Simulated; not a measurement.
Data:

Interlayer sliding in a free bilayer taken from bulk TiS$_{2}$ (CdI2 type): the upper half of the atoms below is shifted in the plane.

```
CELL_PARAMETERS angstrom
      3.40998     0.00000     0.00000
      1.70499     2.95313     0.00000
      0.00000     0.00000    23.55264
ATOMIC_POSITIONS crystal
  S  0.66667 0.66667 0.31792
  Ti 0.00000 0.00000 0.37769
  S  0.33333 0.33333 0.43735
  S  0.66667 0.66667 0.56265
  Ti 0.00000 0.00000 0.62231
  S  0.33333 0.33333 0.68208
```

In-plane vectors a = (3.410, 0.000) Å, b = (1.705, 2.953) Å, area 10.07 Å². The shift is s times the vector a (length 3.410 Å), so s = 1 restores the start. Atoms relax along the normal only. γ = [E(shift) − E(0)] / area.

Level of theory: r2SCAN+rVV10 (plane waves to 500 eV, PAW, scalar-relativistic). k mesh 16×16×1 (Γ-centred), Fermi-Dirac smearing 0.05 eV. Energies are extrapolated to zero smearing. TiS2 is run without spin polarisation. TiS2 was relaxed with its symmetry unable to fall. The zero of γ is zero shift.

The scan covers s from 0.000 to 0.917 in 12 points.

Q: Does γ have a local minimum between the ends of the line, and at which s?

A: No computed point is one.

Q: At which s is γ highest?

A: s = 0.500.

Q: What is the highest γ among twelve even steps of s?

A: 85 mJ/m².

Q: By how much does the gap between the layers widen from the lowest to the highest stacking on this line?

A: 0.4 Å.

Q: Which atoms are eclipsed at s = 0.500?

A: No atom directly above another.

(The slope of γ gives the shear force per area between the displaced halves; near zero shift its curvature is an elastic stiffness.)
